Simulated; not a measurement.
Input:

YNi2P2:
```xyz
5
Lattice="-1.9395 1.9395 4.7063 1.9395 -1.9395 4.7063 1.9395 1.9395 -4.7063" Properties=species:S:1:pos:R:3 pbc="T T T"
Y      0.0000     0.0000     0.0000
Ni     1.9395     0.0000     2.3531
Ni     0.0000     1.9395     2.3531
P      0.0000     0.0000     3.5431
P      0.0000     0.0000     5.8694
```

This is the PBE-relaxed structure.

**Question.** All from the unnamed program at the PBE level (PAW), unless another level is named. Estimate the electronic character.

**Answer.** metallic (no gap).

**Question.** Give the formation energy from the elements (no fitted shifts).

**Answer.** -1.04 eV/atom.

**Question.** Predict the density of states at the Fermi level.

**Answer.** 0.32 states/eV per atom (mean over ±0.08 eV).

**Question.** And the gap with spin–orbit coupling?

**Answer.** none (metallic).

Space group I4/mmm. The workflow started from a Materials Project entry (that database holds measured and hypothetical structures alike); the Crystallography Open Database files this formula in space group No. 139, but the cells were not matched. Its standing as an ambient phase is unchecked. The PBE relaxation kept the symmetry of its start; of distortions, only those at the zone centre were tested. The run is not spin-polarised. The references are the lowest solids computed at this level, not always the standard phases. Scalar-relativistic: spin–orbit coupling is off unless named, which matters more the heavier the elements.

Potentials: the later of the program's two PAW sets.
